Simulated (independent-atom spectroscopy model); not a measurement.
**X-ray reflectivity of Sc / Pd / BaTiO₃ / Si**

Simulated: specular X-ray reflectivity by Parratt recursion with Névot-Croce roughness and Henke factors; no beam divergence or background; θ is the grazing angle of incidence, not 2θ. Photon energy 6930.3 eV; layers from the top.

| layer | density (g/cm³) | thickness (nm) | roughness of its top (nm) |
| --- | --- | --- | --- |
| Sc | 2.82 | 11.6 | 0.18 |
| Pd | 11.61 | 5.03 | 0.62 |
| BaTiO₃ | 5.48 | 48.6 | 0.11 |
| Si | 2.33 | substrate | 0.22 |

(θ (°), log₁₀ R): (0.070, -0.02), (0.090, -0.03), (0.110, -0.03), (0.130, -0.04), (0.150, -0.05), (0.170, -0.06), (0.190, -0.07), (0.210, -0.08), (0.230, -0.09), (0.250, -0.11), (0.270, -0.13), (0.290, -0.16), (0.310, -0.19), (0.330, -0.24), (0.350, -0.31), (0.370, -0.40), (0.390, -0.52), (0.410, -0.61), (0.430, -0.64), (0.450, -0.63), (0.470, -0.63), (0.490, -0.59), (0.510, -0.60), (0.530, -0.64), (0.550, -0.66), (0.570, -0.69), (0.590, -0.78), (0.610, -0.88), (0.630, -0.94), (0.650, -1.03), (0.670, -1.19), (0.690, -1.34), (0.710, -1.40), (0.730, -1.43), (0.750, -1.52), (0.770, -1.63), (0.790, -1.63), (0.810, -1.57), (0.830, -1.59), (0.850, -1.71)

The reflectivity stays below one half from 0.35° on. Away from its ends the grid shows 2 minima deeper than 0.02 in log₁₀ R, and log₁₀ R is -1.7 at 0.85°. Above the critical angle this step would barely resolve the fastest fringes.
